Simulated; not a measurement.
**Computed properties of FeBiO3**

FeBiO$_{3}$:
```yaml
crystal:
  lattice:
    - [2.82276, 1.62972, 4.57265]
    - [-2.82276, 1.62972, 4.57265]
    - [0.00000, -3.25944, 4.57265]
  atoms:
    - { symbol: Bi, position: [0.27561, 0.27561, 0.27561] }
    - { symbol: Bi, position: [0.72439, 0.72439, 0.72439] }
    - { symbol: Fe, position: [0.00000, 0.00000, 0.00000] }
    - { symbol: Fe, position: [0.50000, 0.50000, 0.50000] }
    - { symbol: O, position: [0.82678, 0.67077, 0.27651] }
    - { symbol: O, position: [0.27651, 0.82678, 0.67077] }
    - { symbol: O, position: [0.67077, 0.27651, 0.82678] }
    - { symbol: O, position: [0.17322, 0.32923, 0.72349] }
    - { symbol: O, position: [0.72349, 0.17322, 0.32923] }
    - { symbol: O, position: [0.32923, 0.72349, 0.17322] }
```
The run is spin-polarised; directions of the spins, atom by atom: 0 0 ↑ ↓ 0 0 0 0 0 0.

Space group R-3 (No. 148); conventional cell a = b = 5.6455 Å, c = 13.7179 Å, α = β = 90.00°, γ = 120.00°.

Method: plane-wave PAW PBE. Structure relaxed to zero pressure with the same functional. Other levels are named where they apply.

Cell and energy:

Volume per atom: 12.62 Å³
Density: 8.23 g/cm³
Formation energy from the elements (no fitted shifts): -1.14 eV/atom

Electronic structure:

Band gap: 0.44 eV (indirect)
Valence-band maximum: at L
Conduction-band minimum: at T
Smallest direct gap on the standard path: 0.50 eV
Electron effective mass: 1.7, 1.7, 1.9 mₑ (principal values)
Hole effective mass: 0.31, 0.93, 1.7 mₑ (principal values)

Magnetism:

- Magnetic order = antiferromagnetic
- Net moment = 0.00 μB per atom

The start of the workflow was typed in or built on a structure type; neither database checked (COD, Materials Project) lists it. It is not the phase usual at ambient conditions (space group No. 161). The cell was relaxed with PBE under the symmetry of its start, as lowered by the spin order; whether a distortion lowers the energy is not shown. Spin order of the final state: antiferromagnetic, chosen from 3 collinear starts compared on coarse meshes (ties went to the first, and starts can fall back to one state), not a proven ground state. The volume moved by 16 % from the start of the relaxation. No Hubbard U is applied. Point labels and valley counts follow the cell and symmetry of the run, lower than the named group. The references are the lowest solids computed at this level, not always the standard phases (solids in place of the gases). Scalar-relativistic: spin–orbit coupling is off unless named, which matters more the heavier the elements.

Potentials: the earlier of the program's two PAW sets.
